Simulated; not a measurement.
# Stress against strain in Li

```xyz
1
Lattice="0.0000 2.2020 2.2020 2.2020 0.0000 2.2020 2.2020 2.2020 0.0000" Properties=species:S:1:pos:R:3 pbc="T T T"
Li    0.0000    0.0000    0.0000
```

The cell is COD entry 9008473, as deposited and not checked against the literature; nothing was relaxed.

Computed with DFT, LDA, all-electron LAPW, scalar-relativistic.

Sampling and basis: a Γ-centred 16×16×16 k mesh, Fermi–Dirac smearing of 0.05 eV, basis error target 0.5 meV/atom, no spin polarisation.

The strain is applied along the Cartesian axes of the cell as listed (the other components stay zero). Fractional coordinates are held (clamped ions).

σ is the change of stress from the unstrained cell, whose pressure is -1.47 GPa (positive in compression); in σ tension is positive, so slopes are stress–strain coefficients at that pressure. In a metal the k mesh adds noise.

Only quantities that a quadratic follows smoothly over the whole series are listed; rougher ones are left out.

| εzz | σzz (GPa) | σxx (GPa) |
| --- | --- | --- |
| -0.0200 | -0.21 | -0.20 |
| 0.0000 | 0.00 | 0.00 |
| 0.0100 | 0.12 | 0.09 |
| 0.0200 | 0.25 | 0.16 |

(1) Fit the series and read off the stiffness at zero strain.

(2) One run, at εzz = -0.0100, is withheld. Predict its row.

Results:

(1) Least-squares fits y = p0 + p1 x + p2 x² to the rows give σzz (GPa): p1 = 11.5, p2 = 50; σxx (GPa): p1 = 9.04, p2 = -55. So C11 = 11 GPa and C12 = 9 GPa, which gives B = (C11 + 2 C12)/3 = 10 GPa.

(2) The fits give -0.11, -0.09; the run gave -0.11, -0.10.

Timing: 5 timed runs behind this needed 2.8 to 3.5 s of wall time each (median 3.3 s), on one thread of Arm Neoverse V1 or Arm Neoverse V2. Launch command: `dft run input.yaml --threads 1 --pin off --max-ram 3072MiB --backend cpu --events-out ev --progress --plain --runs-dir out`. The hosts were shared, and the program was a development build.
